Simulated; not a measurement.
Input deck for the program, then the block of the output on the nuclei.

The cell is a Materials Project structure (computed, not necessarily an observed phase).

```yaml
crystal:
  lattice:
    - [5.3380653368, -2.9982373697, 0.0]
    - [5.3380653368, 2.9982373697, 0.0]
    - [-1.5682743498, 0.0, 15.1383681565]
  atoms:
    - { symbol: Ba, position: [0.3293475, 0.3293475, 0.363384] }
    - { symbol: Ba, position: [0.3516545, 0.3516545, 0.783007] }
    - { symbol: Ba, position: [0.6706525, 0.6706525, 0.636616] }
    - { symbol: Ba, position: [0.7164645, 0.7164645, 0.901247] }
    - { symbol: Ba, position: [0.2835355, 0.2835355, 0.098753] }
    - { symbol: Ba, position: [0.6483455, 0.6483455, 0.216993] }
    - { symbol: Li, position: [0.5, 0.5, 0.0] }
    - { symbol: Nb, position: [0.0289905, 0.0289905, 0.818924] }
    - { symbol: Nb, position: [0.9710095, 0.9710095, 0.181076] }
    - { symbol: Ir, position: [0.0, 0.0, 0.0] }
    - { symbol: Cl, position: [0.655311, 0.655311, 0.424192] }
    - { symbol: Cl, position: [0.344689, 0.344689, 0.575808] }
    - { symbol: O, position: [0.701623, 0.205288, 0.908671] }
    - { symbol: O, position: [0.874278, 0.347949, 0.760631] }
    - { symbol: O, position: [0.652051, 0.125722, 0.239369] }
    - { symbol: O, position: [0.347949, 0.874278, 0.760631] }
    - { symbol: O, position: [0.862192, 0.862192, 0.755214] }
    - { symbol: O, position: [0.298377, 0.794712, 0.091329] }
    - { symbol: O, position: [0.137808, 0.137808, 0.244786] }
    - { symbol: O, position: [0.794712, 0.298377, 0.091329] }
    - { symbol: O, position: [0.83843, 0.83843, 0.069357] }
    - { symbol: O, position: [0.205288, 0.701623, 0.908671] }
    - { symbol: O, position: [0.125722, 0.652051, 0.239369] }
    - { symbol: O, position: [0.16157, 0.16157, 0.930643] }
kpoints:
  mp_grid: { grid: [5, 5, 2] }
scf:
  occupations: { method: fermi_dirac, width: 0.02 }
hamiltonian:
  xc: pbe
  pseudopotentials: { kind: paw }
output:
  forces: true
  stress: true
  populations: true
  efg:
    quadrupole_moments_barn:
      Ba: 0.236
      Li: -0.0401
      Nb: -0.32
      Ir: 0.751
      Cl: -0.08112
      O: -0.02558
    contact_densities: true
```

```sh
dft run input.yaml --threads 2 --pin off --max-ram 5120MiB --backend cpu --events-out ev --progress --plain --runs-dir out
```

Of the output, the block on the nuclei alone is shown; the set-up, the SCF iterations, energies, forces and stress are cut. One atom of each set with nearly equal values is shown.

```
--- PAW observables at the nuclei: V_zz in 10²¹ V/m², potentials from the cell's mean, atoms counted from 1 ---
  atom   1  Ba V_zz =   -15.897504   η = 0.1862   by run symmetry: allowed   C_q = -90.7184 MHz
            electrostatic potential = -9622.035972 V   contact ρ = 2065459.049282 e/Å³
  atom   2  Ba V_zz =    +9.795139   η = 0.4795   by run symmetry: allowed   C_q = +55.8955 MHz
            electrostatic potential = -9622.728043 V   contact ρ = 2065457.579500 e/Å³
  atom   4  Ba V_zz =   -12.549032   η = 0.5753   by run symmetry: allowed   C_q = -71.6105 MHz
            electrostatic potential = -9622.825814 V   contact ρ = 2065456.256716 e/Å³
  atom   7  Li V_zz =    +0.631569   η = 0.0278   by run symmetry: allowed   C_q = -0.6124 MHz
            electrostatic potential = -171.492126 V   contact ρ = 94.535694 e/Å³
  atom   8  Nb V_zz =    -4.886906   η = 0.3046   by run symmetry: allowed   C_q = +37.8128 MHz
            electrostatic potential = -6133.012789 V   contact ρ = 540930.796477 e/Å³
  atom  10  Ir V_zz =   +12.813499   η = 0.3495   by run symmetry: allowed   C_q = +232.6816 MHz
            electrostatic potential = -15776.945085 V   contact ρ = 11165978.324329 e/Å³
  atom  11  Cl V_zz =    -0.686969   η = 0.8477   by run symmetry: allowed   C_q = +1.3475 MHz
            electrostatic potential = -1777.853724 V   contact ρ = 24093.896602 e/Å³
  atom  13  O  V_zz =    +7.757377   η = 0.3690   by run symmetry: allowed   C_q = -4.7981 MHz
            electrostatic potential = -624.104052 V   contact ρ = 2157.617681 e/Å³
  atom  14  O  V_zz =    +1.741165   η = 0.7936   by run symmetry: allowed   C_q = -1.0769 MHz
            electrostatic potential = -624.081689 V   contact ρ = 2158.143327 e/Å³
  atom  17  O  V_zz =    -2.096380   η = 0.3419   by run symmetry: allowed   C_q = +1.2967 MHz
            electrostatic potential = -624.122411 V   contact ρ = 2158.155892 e/Å³
  atom  21  O  V_zz =    +8.432146   η = 0.2799   by run symmetry: allowed   C_q = -5.2155 MHz
            electrostatic potential = -623.926039 V   contact ρ = 2158.176912 e/Å³
```

Hardware: 2 threads of Arm Neoverse N1 (aarch64; 8 cores open to the job, memory cap 5.0 GiB, no GPU), a shared host with a load of 1.1 a core. Wall time 2 min, CPU time 4 min, peak memory 1.6 GiB.

The largest force is 0.4 eV/Å, so the atoms aren't at the calculated equilibrium and relaxing them would move these values. Spin–orbit coupling is left out, which by the program's warning shifts gradients at and beside heavy atoms such as Ir by some per cent, and by up to a factor of two. With these PAW files V_zz is typically within 2 to 3 % of all-electron values, but misses above 10 % occur on Li.
